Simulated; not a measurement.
TiO2:
```cif
data_O8Ti4
_chemical_formula_sum 'Ti4 O8'
_space_group_name_H-M_alt 'Pbcn'
_space_group_IT_number 60
_space_group_name_Hall '-P 2n 2ab'
_cell_length_a 4.54606
_cell_length_b 5.51387
_cell_length_c 4.89462
_cell_angle_alpha 90.000
_cell_angle_beta 90.000
_cell_angle_gamma 90.000
loop_
_atom_site_label
_atom_site_type_symbol
_atom_site_symmetry_multiplicity
_atom_site_Wyckoff_symbol
_atom_site_fract_x
_atom_site_fract_y
_atom_site_fract_z
_atom_site_occupancy
Ti1 Ti 4 c 0.00000 0.17582 0.75000 1
O1 O 8 d 0.22887 0.11816 0.41916 1
```

Relaxed with r²SCAN.

Task: Decompose the optical modes at the zone centre into irreducible representations, and say which are infrared and Raman allowed.

Result: Point group mmm: Γ_opt = 4Ag + 4Au + 5B1g + 4B1u + 4B2g + 3B2u + 5B3g + 4B3u. Infrared: B1u, B2u, B3u. Raman: Ag, B1g, B2g, B3g.

Task: Assign frequencies (DFPT, plane-wave PAW r²SCAN; without the LO–TO term).

Result: B3g 147, B1g 170, Ag 176, B3u 200, B1u 200, B3g 231, B1u 255, B1g 295, B3u 296, B2u 303, Au 314, Ag 320, B1g 335, B2g 346, B3u 353, Au 362, B3g 396, B1u 422, B2g 423, Ag 429, B2u 435, B1g 440, B3g 452, B3u 484, Au 517, B2g 529, Ag 537, B1u 550, B1g 569, B3g 624, Au 633, B2u 709, B2g 822 cm⁻¹.

Subscripts of B labels follow the axes of the standard setting.

This is a known high-pressure phase of the composition, computed here at zero pressure and temperature. The r²SCAN relaxation kept the symmetry of its start; of distortions, only those at the zone centre were tested. No spin polarisation was allowed.

Potentials: the earlier of the program's two PAW sets.
